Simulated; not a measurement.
The cell whose phonons are given is a generated cell of Os: the first start was made by placing the elements on the sites of a structure type, and the end was not matched to a known phase here, so it may be hypothetical. Known forms of Os include space group No. 194.

Phonons of a relaxed structure of Os by density-functional perturbation theory (low response-accuracy setting, no LO–TO term) at Γ and zone-boundary points with q components 0 or ½ of the primitive reciprocal vectors. Computed with r2SCAN (plane waves to 500 eV, PAW, scalar-relativistic). Γ-centred k-mesh 10×10×14, Fermi–Dirac smearing 0.05 eV. The values are rounded to 5 cm⁻¹; in metals and narrow-gap cells they move by 10 % and more with mesh and smearing.

```yaml
crystal:
  lattice:
    - [4.29355, 0.00000, 0.00000]
    - [-2.14677, 3.71832, 0.00000]
    - [0.00000, 0.00000, 2.70632]
  atoms:
    - { symbol: Os, position: [0.00000, 0.00000, 0.00000] }
    - { symbol: Os, position: [0.33333, 0.66667, 0.50000] }
    - { symbol: Os, position: [0.66667, 0.33333, 0.50000] }
```

Space group P6/mmm (No. 191).

```json
[
 {"q": "Γ", "wavenumbers (cm⁻¹; i marks imaginary)": "0 (×3), 130 (×2), 140, 175, 240 (×2)"},
 {"q": "M (½, 0, 0)", "wavenumbers (cm⁻¹; i marks imaginary)": "85, 95, 100, 115, 130, 155, 160, 215, 225"},
 {"q": "A (0, 0, ½)", "wavenumbers (cm⁻¹; i marks imaginary)": "85i, 50 (×2), 115 (×2), 165, 185, 225 (×2)"},
 {"q": "L (½, 0, ½)", "wavenumbers (cm⁻¹; i marks imaginary)": "5, 35, 85, 95, 160, 185 (×2), 210, 220"}
]
```

At this mesh and smearing it has an imaginary mode at A (0, 0, ½) (85i cm⁻¹). Whether the structure is truly unstable is not settled: the distorted cell reached by following the mode did not come out lower in energy than the parent, and the two differ by no more than the k-meshes can account for.

Following the mode at A (0, 0, ½): The pattern moves Os by 1.00 (largest amplitude of each element, relative to the largest of all) and lowers the symmetry to P6/mmm (No. 191) in a cell of 6 atoms. On relaxation the parent structure is not fully recovered: a small pairing along c remains of the Os atoms on the axis (0, 0, z) only, at z = 0.257 and 0.743 of the doubled cell instead of ¼ and ¾ (origin shifted so that the other Os atoms lie at z = 0 and ½), in P6/mmm (No. 191); volume +0.1 %.

No spin polarisation in the result.
